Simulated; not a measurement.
Al$_{2}$ZnS$_{4}$ (spinel, Fd-3m) at seven volumes, PBEsol in a plane-wave PAW code, atoms relaxed at each in a fixed cubic cell. One row is withheld.

```tsv
V (Å³/atom)	P (GPa)	gap on the k-mesh (eV)
16.124	10.76	2.35
16.656	?	?
17.187	3.03	2.37
17.719	0.00	2.37
18.251	-2.59	2.37
18.782	-4.77	2.33
19.314	-6.63	2.21
```

### Question
Fit the shown pressures and predict the withheld one.

### Answer
P = (3/2)B₀(x^(7/2) − x^(5/2))[1 + (3/4)(B′ − 4)(x − 1)] with x = (V₀/V)^(2/3). Least squares on the six rows gives V₀ = 17.718 Å³/atom, B₀ = 92.9 GPa, B′ = 4.36. At V = 16.656, x = 1.0421 and P = 6.57 GPa. The run itself gave 6.58 GPa.

### Question
Do the same for the gap.

### Answer
A parabola in y = ln(V/V₀) gives E_g = 2.38 + (-0.7)y + (-12)y² eV; at y = -0.0618 that is 2.38 eV. The run gave 2.36 eV. The miss is as large as the gap's whole change among the compressed cells: the gap is nearly flat there and drops quickly only at the largest volumes, which a parabola follows poorly.

The first step of the workflow began from a Materials Project structure, measured or hypothetical; the Crystallography Open Database files this formula in space group No. 227, but the cells were not matched. Whether it is the stable phase at ambient conditions was not checked. The cell was relaxed with PBEsol under the symmetry of its start; its stability against distortions is not shown here.

Potentials: the later of the program's two PAW sets.
